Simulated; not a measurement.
Data:

CoBi3:
```cif
data_Bi12Co4
_chemical_formula_sum 'Co4 Bi12'
_space_group_name_H-M_alt 'Pnma'
_space_group_IT_number 62
_space_group_name_Hall '-P 2ac 2n'
_cell_length_a 8.95458
_cell_length_b 4.04336
_cell_length_c 11.86304
_cell_angle_alpha 90.000
_cell_angle_beta 90.000
_cell_angle_gamma 90.000
loop_
_space_group_symop_operation_xyz
  'x, y, z'
  '-x, -y, -z'
  '-x+1/2, -y, z+1/2'
  'x+1/2, y, -z+1/2'
  'x+1/2, -y+1/2, -z+1/2'
  '-x+1/2, y+1/2, z+1/2'
  '-x, y+1/2, -z'
  'x, -y+1/2, z'
loop_
_atom_site_label
_atom_site_type_symbol
_atom_site_symmetry_multiplicity
_atom_site_Wyckoff_symbol
_atom_site_fract_x
_atom_site_fract_y
_atom_site_fract_z
_atom_site_occupancy
Co1 Co 4 c 0.08772 0.25000 0.47921 1
Bi1 Bi 4 c 0.08927 0.75000 0.32984 1
Bi2 Bi 4 c 0.30166 0.25000 0.10120 1
Bi3 Bi 4 c 0.37017 0.25000 0.40943 1
```

This is the r²SCAN-relaxed structure.

### Question
All from plane-wave PAW r²SCAN, unless another level is named. Give the density of states at the Fermi level.

### Answer
0.58 states/eV per atom (mean over ±0.08 eV).

### Question
Predict the formation energy from the elements (no fitted shifts).

### Answer
0.16 eV/atom.

The first step of the workflow began from a Materials Project structure, measured or hypothetical; the Crystallography Open Database copy checked does not list it. Its standing as an ambient phase is unchecked. Symmetry was held in the r²SCAN relaxation; its stability against distortions is not shown here. No spin polarisation was allowed. Its formation energy is positive at this level, so the cell may be metastable or incomplete. The references are the lowest solids computed at this level, not always the standard phases. Spin–orbit coupling is left out wherever it is not named.

Potentials: the later of the program's two PAW sets.
